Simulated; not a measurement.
Structure search for TaMnN₂

All numbers below come from DFT PBE, scalar-relativistic, plane waves, PAW. Settings: cutoff 420 eV, Γ-centred meshes spaced at most about 0.3 Å⁻¹, and about 0.25 Å⁻¹ or finer for metals (2π included), Gaussian smearing. Spin is collinear in cells that carry moments; the others ran without spin or lost their moments.

Formation energies are uncorrected and refer to the elements' standard structures at the same level (N₂ as a molecule).

All energies are static (0 K, no zero-point motion). Larger cells and other orderings weren't all tried, so the list isn't exhaustive. For metals, differences of a few meV/atom aren't resolved. Spin–orbit coupling, which can matter for Ta, is left out. The magnetic state reached may not be the lowest.

Invented guesses were relaxed alike, and ends that match in structure, energy and magnetic state were merged. ΔE counts from the first row. Coordination counts N atoms around Mn and Ta (those within 1.25 times the shortest such distance or 1.15 times the sum of covalent radii; the shortest distance is added where it is long for a bond). The ends were matched against large subsets of the Crystallography Open Database and the Materials Project, so a missing match doesn't prove that a structure is unreported.

```tsv
#	reached from	type and space group	atoms	Å³/atom	coordination	ΔE (meV/atom)	gap on mesh (eV)	moments	in databases
1	LiSbTe2 type (P4/mmm)	P4/mmm (No. 123)	4	10.1	Ta 6, Mn 6	0	0.00	parallel, 3.0 μB	no match
2	ZnCdS2 type (P-4m2)	P-4m2 (No. 115)	4	12.8	Ta 4, Mn 4	6	0.00	parallel, 3.3 μB	no match
3	random cell	P6mm (No. 183)	4	14.8	Ta 6, Mn 6 from 2.8 Å	1695	0.00	parallel, 4.0 μB	no match
4	random cell	P6/mmm (No. 191)	4	12.2	Ta 12 from 3.1 Å, Mn 6	2272	0.00	none	no match
```

The lowest: Space group P4/mmm (No. 123), tetragonal, a = 3.078 Å, c = 4.262 Å. Ta is surrounded by 6 N at 2.13–2.18 Å, 8 Mn at 3.05 Å and 4 Ta at 3.08 Å; around Mn lie 6 N at 2.13–2.18 Å and 8 Ta at 3.05 Å; around N on its first site lie 2 Mn at 2.13 Å and 4 Ta at 2.18 Å; N on its second site is surrounded by 2 Ta at 2.13 Å and 4 Mn at 2.18 Å. Its energy over the elements is −0.61 eV/atom. Whether it is stable depends on the other phases of the system, which aren't compared here. An observed structure of this formula, if there is one, may be missing.

```xyz
4
Lattice="3.0780 0.0000 0.0000 0.0000 3.0780 0.0000 0.0000 0.0000 4.2619" Properties=species:S:1:pos:R:3 pbc="T T T"
Ta    1.5390    1.5390    2.1310
Mn    0.0000    0.0000    0.0000
N     0.0000    0.0000    2.1310
N     1.5390    1.5390    0.0000
```

The second: Space group P-4m2 (No. 115), tetragonal, a = 3.329 Å, c = 4.613 Å. Around Ta lie 4 N at 2.00 Å and 8 Mn at 3.30 Å; Mn is surrounded by 4 N at 2.05 Å and 8 Ta at 3.30 Å; N has 2 Ta at 2.00 Å and 2 Mn at 2.05 Å. Counting N atoms around Mn and Ta, the first has Ta 6, Mn 6 and the second has Ta 4, Mn 4. Cells relaxed within their symmetry can be saddle points.

```cif
data_structure
_symmetry_space_group_name_H-M 'P-4m2'
_symmetry_Int_Tables_number 115
_cell_length_a 3.3295
_cell_length_b 3.3295
_cell_length_c 4.6132
_cell_angle_alpha 90.000
_cell_angle_beta 90.000
_cell_angle_gamma 90.000
_cell_volume 51.14
loop_
_atom_site_label
_atom_site_type_symbol
_atom_site_symmetry_multiplicity
_atom_site_Wyckoff_symbol
_atom_site_fract_x
_atom_site_fract_y
_atom_site_fract_z
_atom_site_occupancy
Ta1 Ta 1 d 0.00000 0.00000 0.50000 1
Mn1 Mn 1 b 0.50000 0.50000 0.00000 1
N1 N 2 g 0.50000 0.00000 0.26087 1
```

Some structure types and database cells were kept out of the candidates from the start, so a known form may be missing.
